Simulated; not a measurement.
SiNF in space group P1 (No. 1; Pearson symbol aP9) at seven volumes, the unnamed program at the r²SCAN level (PAW), shape and atoms relaxed at each. One row is withheld.

```
V (Å³/atom)  P (GPa)  gap on the k-mesh (eV)
-----------  -------  ----------------------
12.265          2.48                    4.55
12.669          1.43                    4.47
13.074          0.61                    4.39
13.478          0.00                    4.33
13.882         -0.42                    4.27
14.287             ?                       ?
14.691         -0.89                    4.19
```

Fit the shown pressures and predict the withheld one.

Third-order Birch–Murnaghan: P = (3/2)B₀(x^(7/2) − x^(5/2))[1 + (3/4)(B′ − 4)(x − 1)] with x = (V₀/V)^(2/3). Least squares on the six rows gives V₀ = 13.487 Å³/atom, B₀ = 16.67 GPa, B′ = 10.12. At V = 14.287, x = 0.9623 and P = -0.71 GPa. The run itself gave -0.71 GPa.

Do the same for the gap.

A parabola in y = ln(V/V₀) gives E_g = 4.33 + (-2.0)y + (4)y² eV; at y = 0.0576 that is 4.23 eV. The run gave 4.23 eV.

The start of the workflow was typed in or built on a structure type; neither database checked (COD, Materials Project) lists it. Its standing as an ambient phase is unchecked. The cell was relaxed with r²SCAN; whether a distortion lowers the energy is not shown.

Potentials: the earlier of the program's two PAW sets. The files were generated under PBE; for other functionals the program regenerates the frozen cores, and for LDA and PBEsol the local potential too.
